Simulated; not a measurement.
VBiO4 in space group I4_1/amd (No. 141; V on 4b, Bi on 4a, O on 16h) at seven volumes, the unnamed program at the r²SCAN level (PAW), shape and atoms relaxed at each. One row is withheld.

```json
[
 {"V (Å³/atom)": "13.028", "P (GPa)": "14.75", "gap on the k-mesh (eV)": "2.30"},
 {"V (Å³/atom)": "13.457", "P (GPa)": "8.89", "gap on the k-mesh (eV)": "2.50"},
 {"V (Å³/atom)": "13.887", "P (GPa)": "4.02", "gap on the k-mesh (eV)": "2.70"},
 {"V (Å³/atom)": "14.316", "P (GPa)": "0.00", "gap on the k-mesh (eV)": "2.87"},
 {"V (Å³/atom)": "14.746", "P (GPa)": "-3.25", "gap on the k-mesh (eV)": "3.03"},
 {"V (Å³/atom)": "15.175", "P (GPa)": "?", "gap on the k-mesh (eV)": "?"},
 {"V (Å³/atom)": "15.605", "P (GPa)": "-7.72", "gap on the k-mesh (eV)": "3.32"}
]
```

Task: Fit the shown pressures and predict the withheld one.

Result: P = (3/2)B₀(x^(7/2) − x^(5/2))[1 + (3/4)(B′ − 4)(x − 1)] with x = (V₀/V)^(2/3). Least squares on the six rows gives V₀ = 14.320 Å³/atom, B₀ = 118 GPa, B′ = 6.09. At V = 15.175, x = 0.9621 and P = -5.73 GPa. The run itself gave -5.82 GPa.

Task: Do the same for the gap.

Result: A parabola in y = ln(V/V₀) gives E_g = 2.87 + (5.6)y + (-5)y² eV; at y = 0.0580 that is 3.18 eV. The run gave 3.18 eV.

The first step of the workflow began from a Materials Project structure, measured or hypothetical; the Crystallography Open Database files this formula in space group No. 141, but the cells were not matched. It is not the phase usual at ambient conditions, which is monoclinic (clinobisvanite). The cell was relaxed with r²SCAN under the symmetry of its start; whether a distortion lowers the energy is not shown. The run is not spin-polarised. No Hubbard U is applied. Scalar-relativistic: spin–orbit coupling is off unless named, which matters more the heavier the elements.

Potentials: the later of the program's two PAW sets.
